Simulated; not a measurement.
An input:

Input:
```yaml
crystal:
  lattice:
    - [1.9466597527, -6.4109926565, 0.0]
    - [1.9466597527, 6.4109926565, 0.0]
    - [0.0, 0.0, 7.9560801144]
  atoms:
    - { symbol: Te, position: [0.0, 0.0, 0.5] }
    - { symbol: Te, position: [0.0, 0.0, 0.0] }
    - { symbol: Te, position: [0.7418963545, 0.2581036455, 0.25] }
    - { symbol: Te, position: [0.2581036455, 0.7418963545, 0.75] }
    - { symbol: Pd, position: [0.5344277873, 0.4655722127, 0.25] }
    - { symbol: Pd, position: [0.4655722127, 0.5344277873, 0.75] }
    - { symbol: Pd, position: [0.6622016632, 0.3377983368, 0.5683720974] }
    - { symbol: Pd, position: [0.3377983368, 0.6622016632, 0.4316279026] }
    - { symbol: Pd, position: [0.3377983368, 0.6622016632, 0.0683720974] }
    - { symbol: Pd, position: [0.6622016632, 0.3377983368, 0.9316279026] }
kpoints:
  mp_grid: { grid: [11, 11, 5] }
  band_path:
    path:
      - [[0.0, 0.0, 0.0], [-0.5, 0.5, 0.0], [-0.2730499268, 0.7269500732, 0.0]]  # Γ-Y-C_0
      - [[0.2730499268, 0.2730499268, 0.0], [0.0, 0.0, 0.0], [0.0, 0.0, 0.5], [0.2730499268, 0.2730499268, 0.5]]  # Σ_0-Γ-Z-A_0
      - [[-0.2730499268, 0.7269500732, 0.5], [-0.5, 0.5, 0.5], [-0.5, 0.5, 0.0]]  # E_0-T-Y
      - [[0.0, 0.0, 0.0], [0.0, 0.5, 0.0], [0.0, 0.5, 0.5], [0.0, 0.0, 0.5], [-0.5, 0.5, 0.5]]  # Γ-S-R-Z-T
    npoints: 10
hamiltonian:
  xc: r2scan
  pseudopotentials: { paw: { folder: ./paw }, kind: paw }
scf:
  n_extra_bands: 20
  convergence: { dr2_threshold: 0.0000000001 }
  occupations: { method: gaussian, width: 0.05 }
checkpoint: { write: metal.run }
output:
  forces: true
  stress: true
  eigenvalues: true
  cutoff_correction: 700 eV
  dos:
    e_range: [-15.0, 12.0]
    de: 0.05
    nscf_kmesh: { grid: [17, 17, 8] }
    projected: { site_lists: { cell: [Pd, Te] } }
```

Q: How many symmetry operations and irreducible k-points will the run report?

A: 8 operations, 108 of 605 k-points.

Q: With a cutoff of 500 eV, how many plane waves at Γ?

A: 5029.

It took around 16 core-minutes (rough) on shared server cores.

Space group Cmcm. The workflow started from a Materials Project entry (that database holds measured and hypothetical structures alike); the Crystallography Open Database copy checked does not list it. Its standing as an ambient phase is unchecked. The r²SCAN relaxation kept the symmetry of its start; whether a distortion lowers the energy is not shown. No spin polarisation was allowed. Spin–orbit coupling is left out wherever it is not named.

Potentials: the earlier of the program's two PAW sets. The files were generated under PBE; for other functionals the program regenerates the frozen cores, and for LDA and PBEsol the local potential too.

The program is a plane-wave DFT code.
